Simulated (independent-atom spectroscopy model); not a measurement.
# X-ray fluorescence of CdTeMoO₆

Material: CdTeMoO₆, density 5.34 g/cm³ (from a DFT-relaxed cell). Simulated primary fluorescence of a thick homogeneous sample (Sherman equation, xraylib cascade cross sections); no secondary enhancement or detector response. Only a fixed set of main lines is modelled (Kα, Kβ; from Sc Lℓ, Lη, Lα, Lβ1-4,6,15, Lγ1-3; from Gd Mα and Mβ, which are rough), and Siegbahn partners within 80 eV are merged at their weighted mean. Lines under 1 keV or 0.3 % are left out.

Input settings:

```yaml
task: "xrf"
elements: ["Cd", "Te", "Mo", "O"]
counts: [1, 1, 1, 6]
density: 5.34   # g/cm^3
photon_energy: 40.0   # keV
incidence_angle: 30   # deg
take_off_angle: 60   # deg
```

Conditions: 40 keV photons, incidence 30°, take-off 60° from the surface.

| energy (keV) | assignment | relative intensity | depth (μm) |
| --- | --- | --- | --- |
| 3.133 | Cd Lα1,2 | 0.37 | 2.1 |
| 3.768 | Te Lα1,2 | 0.57 | 2.1 |
| 4.029 | Te Lβ1 | 0.33 | 2.3 |
| 17.374 | Mo Kα2 | 23.5 | 36 |
| 17.479 | Mo Kα1 | 45.2 | 36 |
| 19.601 | Mo Kβ1,3 | 13.3 | 41 |
| 19.965 | Mo Kβ2 | 2.0 | 42 |
| 22.984 | Cd Kα2 | 41.9 | 37 |
| 23.174 | Cd Kα1 | 79.7 | 37 |
| 26.083 | Cd Kβ1,3 | 25.0 | 42 |
| 26.644 | Cd Kβ2 | 4.5 | 43 |
| 27.202 | Te Kα2 | 53.1 | 34 |
| 27.472 | Te Kα1 | 100.0 | 35 |
| 30.978 | Te Kβ1,3 | 33.0 | 40 |
| 31.704 | Te Kβ2 | 6.7 | 41 |

The depth is the 1/e sampling depth of each line in this geometry.

Task: How do the shares of the listed intensity compare with the atomic fractions?

Result: Te: 45.1 % of the intensity, 11.1 % of the atoms; Cd: 35.3 % of the intensity, 11.1 % of the atoms; Mo: 19.6 % of the intensity, 11.1 % of the atoms. Excitation, fluorescence yield and absorption in the matrix differ from line to line. No peak is listed for O (not excited, outside the range or under the cut).
